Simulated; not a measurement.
# Ba2CaTeO6: reading a single point

```
Ba Ca Te O
1.0
     0.00000    4.19890    4.19890
     4.19890    0.00000    4.19890
     4.19890    4.19890    0.00000
Ba Ca Te O
2 1 1 6
Direct
  0.25000 0.25000 0.25000
  0.75000 0.75000 0.75000
  0.00000 0.00000 0.00000
  0.50000 0.50000 0.50000
  0.73100 0.26900 0.26900
  0.26900 0.73100 0.26900
  0.26900 0.73100 0.73100
  0.73100 0.26900 0.73100
  0.26900 0.26900 0.73100
  0.73100 0.73100 0.26900
```

Method: r2SCAN, no spin polarisation; PAW, plane waves to 500 eV, 5×5×5 Γ-centred mesh, fermi-dirac occupations (width 0.1 eV), atoms fixed.

(1) Which orbitals make up the band edges?

(2) Metal or insulator? Give the gap.

(3) Is the cell too large or too small?

(4) Which atom feels the largest force, and which way?

Origin: a database entry at a rescaled volume. 

Results:

(1) Within 0.7 eV of the edges, the states project mainly on O p (97 %) below the gap and on O p (43 %) and Te s (31 %) above it.

(2) The gap is 4.06 eV, direct at the points sampled.

(3) The pressure is -0.2 GPa (compression positive), so with the atoms held at these fractions the cell is close to zero pressure.

(4) The largest is on O9 (and as large on other atoms): 0.37 eV/Å, components (0.00, 0.00, 0.37). It makes 0° with the line to a nearest neighbour, Te4 at 1.94 Å, pointing towards it.

The run behind this (10 atoms in its input) took 1.7 min of wall time on one thread (processor not recorded). The program was a development build.
